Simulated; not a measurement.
Starting cell, PbS (rock salt):

```
CELL_PARAMETERS angstrom
      0.00000     5.90270     5.90270
      2.95135     0.00000     2.95135
      2.95135     2.95135     0.00000
ATOMIC_POSITIONS crystal
  Pb 0.25000 0.50000 0.50000
  Pb 0.75000 0.50000 0.50000
  S  0.00000 0.00000 0.00000
  S  0.50000 0.00000 0.00000
```

A phonon eigenvector at L = (0.5, 0.0, 0.0) is frozen into this cell: atom i moves by Q times the vector below, so Q is the largest atomic displacement, in Å. The cell is held. (q is in reciprocal vectors of the primitive cell; the cell shown is doubled to hold the pattern.)

```
atom       x       y       z
----  ------  ------  ------
Pb1   -0.577   0.577   0.577
Pb2    0.577  -0.577  -0.577
```

Atoms not listed stay in place.

All values below come from PBEsol (plane waves to 420 eV, PAW, scalar-relativistic). k mesh 5×10×10 (Γ-centred), Fermi-Dirac smearing 0.05 eV. The energy includes the smearing's −TS. Compression counts positive. PbS was relaxed with its symmetry unable to fall. Spin-orbit coupling is left out, though Pb is heavy. The relaxation of PbS began in P3_121 and ended in this group. ΔE is measured from the undisplaced structure.

Task: Give the computed ΔE (meV/cell) and P (GPa) at Q (Å) = -0.180, -0.120, -0.090, -0.060, -0.030, 0.030, 0.060, 0.180.

Result: 
```json
[
 {"Q (Å)": "-0.180", "ΔE (meV/cell)": "277.9", "P (GPa)": "0.71"},
 {"Q (Å)": "-0.120", "ΔE (meV/cell)": "124.1", "P (GPa)": "0.32"},
 {"Q (Å)": "-0.090", "ΔE (meV/cell)": "69.9", "P (GPa)": "0.18"},
 {"Q (Å)": "-0.060", "ΔE (meV/cell)": "31.1", "P (GPa)": "0.08"},
 {"Q (Å)": "-0.030", "ΔE (meV/cell)": "7.8", "P (GPa)": "0.02"},
 {"Q (Å)": "0.030", "ΔE (meV/cell)": "7.8", "P (GPa)": "0.02"},
 {"Q (Å)": "0.060", "ΔE (meV/cell)": "31.1", "P (GPa)": "0.08"},
 {"Q (Å)": "0.180", "ΔE (meV/cell)": "277.9", "P (GPa)": "0.71"}
]
```

(For displaced atoms, the force is minus the slope of the energy, and its curvature is a force constant, which sets phonon frequencies.)
